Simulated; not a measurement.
BeSnN2 (R-3m), relaxed and computed with several functionals (plane waves, PAW).

```csv
functional,a (Å),c (Å),V (Å³/atom),gap (eV),ΔH_f (eV/atom),electron conductivity mass (mₑ)
LDA,3.017,14.265,9.37,1.70,-0.06,0.40
r²SCAN+D4,[?],[?],[?],[?],[?],[?]
PBE+D3(BJ),3.040,14.365,9.58,1.62,0.14,0.39
```

Q: Some entries are withheld; supply them.

A: 
- r²SCAN+D4, a (Å): 3.037
- r²SCAN+D4, c (Å): 14.371
- r²SCAN+D4, V (Å³/atom): 9.56
- r²SCAN+D4, gap (eV): 2.30
- r²SCAN+D4, ΔH_f (eV/atom): 0.04
- r²SCAN+D4, electron conductivity mass (mₑ): 0.39

Typed or built starts, not in the databases checked: BeSnN2, R-3m (Be on 3a, Sn on 3b, N on 6c). Weakly bound layers, chains or molecules computed without a dispersion correction, so cells and soft constants are ill determined: BeSnN2, R-3m (Be on 3a, Sn on 3b, N on 6c) with LDA. Unstable at this level: BeSnN2, R-3m (Be on 3a, Sn on 3b, N on 6c) with LDA. All cells were relaxed under the symmetry of their starts (and spin orders); stability against distortions was not tested throughout. Spin–orbit coupling is left out wherever it is not named.

Potentials: the later of the program's two PAW sets.

The program is a plane-wave DFT code.

Formation energies count from the lowest solids of the elements computed at the same level, not from gases.
